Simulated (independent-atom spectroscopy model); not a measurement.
## Electron backscattering and penetration of Na₃ScCl₆

Material: Na₃ScCl₆, density 2.321 g/cm³ (from a DFT-relaxed cell). Monte Carlo simulation with 6000 electron tracks, free-atom Dirac elastic cross sections and the Joy-Luo stopping power; no straggling, secondaries or channelling.

Input settings:

```yaml
task: "sem"
elements: ["Na", "Sc", "Cl"]
counts: [3, 1, 6]
density: 2.321   # g/cm^3
beam_energy: [7, 30, 50]   # keV
tilt: 30   # deg
```

Beam tilt 30° from the normal.

| beam (keV) | backscatter coefficient | mean exit energy / beam energy | depth holding 99 % of tracks (nm) | median deposition depth (nm) | radius holding 90 % of exits (nm) |
| --- | --- | --- | --- | --- | --- |
| 7 | 0.25 | 0.64 | 630 | 210 | 400 |
| 30 | 0.24 | 0.64 | 7500 | 2500 | 4900 |
| 50 | 0.23 | 0.64 | 18000 | 6000 | 12000 |

Run: 2.1 s of CPU time on 1 thread of Intel(R) Xeon(R) Processor @ 2.60GHz (shared host), peak memory 0.87 GiB.
